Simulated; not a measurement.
**Formation energy of Th2CN**

The computed numbers are results of LDA, scalar-relativistic (no spin polarisation) in a plane-wave PAW code at 420 eV, 10×10×10 k-mesh, Gaussian smearing of 0.05 eV. The datasets are the program's generated set soft_2.

The chain of runs began from a structure of the Materials Project database, expanded in volume; all values here are this work's own. Such entries can be computed or ordered models and not known phases.

It takes space group R-3m (No. 166, trigonal). Conventional cell: a = 3.694 Å, b = 3.694 Å, c = 17.905 Å, α = 90.00°, β = 90.00°, γ = 120.00°. Around C (site symmetry -3m) lie 6 Th at 2.61 Å. N (site symmetry -3m) has 6 Th at 2.59 Å as nearest neighbours. Th (site symmetry 3m) is surrounded by 3 N at 2.59 Å and 3 C at 2.61 Å. (Neighbours are counted to 15 % beyond the shortest distance.)

The elements were computed in their standard states (gases as isolated molecules) with the same datasets, cutoff and functional (metals past bismuth relaxed, though not below 94.5 % of their measured volumes, the rest of the way estimated from pressure and bulk modulus). Absolute energies hang on the potentials; compare differences alone.

Energy of the relaxed cell (4 atoms, smearing extrapolated to zero): -26365.522 eV. Elements, in eV/atom: C -242.984, N -373.576, Th -12872.385.

Question: What is the formation energy?

Answer: [-26365.522 − (1 × -242.984 + 1 × -373.576 + 2 × -12872.385)] / 4 = -1.05 eV/atom, or -101 kJ per mole of atoms.

The value is for 0 K, without zero-point energy and without any correction for the binding of gas molecules. The functional's error in the binding of N₂ enters directly. A negative value shows stability against the elements alone, not against other compounds or structures.

The calculation's cell holds 33 valence electrons, an odd number. Without magnetic order each band takes two, so one stays part-filled and the crystal must be a metal. (Only strong correlation, outside this picture, could make a Mott insulator of it.)

These numbers lack spin–orbit coupling. Spin polarisation wasn't tried.

Cost: the LDA single point behind this (4 atoms in its input) took 22 s on 4 threads (processor not recorded). The command was `dft run input.yaml --threads 4 --pin off --max-ram 4096MiB --backend cpu --events-out ev --progress --plain --runs-dir out`. The program was a development build.
